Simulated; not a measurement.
Al2O3 (corundum, R-3c) under volume change, LDA in a plane-wave PAW code, shape and atoms relaxed at each volume.

| V (Å³/atom) | E − E(relaxed) (meV/atom) | P (GPa) | gap on the k-mesh (eV) |
|---|---|---|---|
| 7.574 | 63.3 | 29.25 | 7.62 |
| 7.824 | 26.7 | 18.00 | 7.21 |
| 8.073 | 6.4 | 8.33 | 6.81 |
| 8.323 | 0.0 | 0.00 | 6.43 |
| 8.573 | 5.7 | -7.17 | 6.07 |
| 8.822 | 21.9 | -13.35 | 5.72 |
| 9.072 | 46.9 | -18.66 | 5.38 |

Task: What does a third-order Birch–Murnaghan fit give for V₀, B₀ and B′?

Result: V₀ = 8.32 Å³/atom, B₀ = 257 GPa, B′ = 4.0.

Task: How does the gap respond to pressure near equilibrium?

Result: dE_g/d ln V ≈ -12.4 eV, so dE_g/dP = −(dE_g/d ln V)/B₀ ≈ 48 meV/GPa (for the gap sampled on this mesh).

The cell was relaxed with LDA under the symmetry of its start; phonons on a q-mesh show no instability.

Potentials: the later of the program's two PAW sets.
